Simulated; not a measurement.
SiO₂:
```cif
data_O8Si4
_chemical_formula_sum 'Si4 O8'
_space_group_name_H-M_alt 'P41212'
_space_group_IT_number 92
_space_group_name_Hall 'P 4abw 2nw'
_cell_length_a 5.02806
_cell_length_b 5.02806
_cell_length_c 7.00967
_cell_angle_alpha 90.000
_cell_angle_beta 90.000
_cell_angle_gamma 90.000
loop_
_atom_site_label
_atom_site_type_symbol
_atom_site_symmetry_multiplicity
_atom_site_Wyckoff_symbol
_atom_site_fract_x
_atom_site_fract_y
_atom_site_fract_z
_atom_site_occupancy
Si1 Si 4 a 0.29808 0.29808 0.00000 1
O1 O 8 b 0.23958 0.10196 0.17836 1
```

Relaxed with PBEsol.

Decompose the optical modes at the zone centre into irreducible representations, and say which are infrared and Raman allowed.

Point group 422: Γ_opt = 4A1 + 4A2 + 5B1 + 4B2 + 8E. Infrared: A2, E. Raman: A1, B1, B2, E.

Assign frequencies (DFPT, the unnamed program at the PBEsol level (PAW); without the LO–TO term).

B1 38, B1 111, E 138, A1 215, E 255, B2 268, A2 279, A1 344, B1 358, E 361, A1 392, B2 414, E 440, A2 463, E 594, B1 764, B2 765, A2 766, E 772, A1 1058, E 1061, B1 1062, A2 1064, B2 1111, E 1177 cm⁻¹.

Subscripts of B labels follow the axes of the standard setting.

Space group P4_12_12. Symmetry was held in the PBEsol relaxation; phonons on a q-mesh show no instability.

Potentials: the earlier of the program's two PAW sets. The files were generated under PBE; for other functionals the program regenerates the frozen cores, and for LDA and PBEsol the local potential too.
